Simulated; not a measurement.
**Question.** Each is relaxed and computed with r²SCAN in a plane-wave PAW code. Which is the only one with a gap?
A) NbP, CsCl type
B) Nb5Si3, I4/mcm (Nb on 16l, Nb on 4c, Si on 8h, Si on 4a)
C) NbB2, P6/mmm (Nb on 1a, B on 2d)
D) Li4MgNb6O18, P3 (Pearson symbol hP29)

**Answer.** D, Li4MgNb6O18, P3 (Pearson symbol hP29). Li4MgNb6O18: gap 3.72 eV (indirect); NbP: metal; Nb5Si3: metal; NbB2: metal. Constructed cells (a structure type filled with these elements, in neither database checked): NbP, CsCl type. Typed or built starts, not in the databases checked: Li4MgNb6O18, P3 (Pearson symbol hP29). Standing as an ambient phase not checked: Nb5Si3, I4/mcm (Nb on 16l, Nb on 4c, Si on 8h, Si on 4a); NbB2, P6/mmm (Nb on 1a, B on 2d). All cells were relaxed under the symmetry of their starts (and spin orders); stability against distortions was not tested throughout. Rows with no word on spin ran without spin polarisation. Spin–orbit coupling is left out wherever it is not named.

Potentials: the later of the program's two PAW sets.
